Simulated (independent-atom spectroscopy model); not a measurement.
# Ion backscattering of HoAlB₄

Material: HoAlB₄, density 6.466 g/cm³ (from a DFT-relaxed cell). Simulated ion backscattering from a thin film (Rutherford cross sections with L'Ecuyer screening, mean atomic weights, no energy loss or resonances); ideal resolution, and atoms about as light as the ion give no peak.

Input settings:

```yaml
task: "rbs"
elements: ["Ho", "Al", "B"]
counts: [1, 1, 4]
density: 6.466   # g/cm^3
ion: "H"
ion_energy: 0.1   # MeV
scattering_angle: 170   # deg
```

Conditions: 0.1 MeV ¹H ions, scattering angle 170°.

```csv
energy (keV),assignment,relative intensity,kinematic factor,cross section (b/sr)
69.0,B,2.5,0.6901,3.22
86.2,Al,4.3,0.8622,21.8
97.6,Ho,100.0,0.9760,511
```
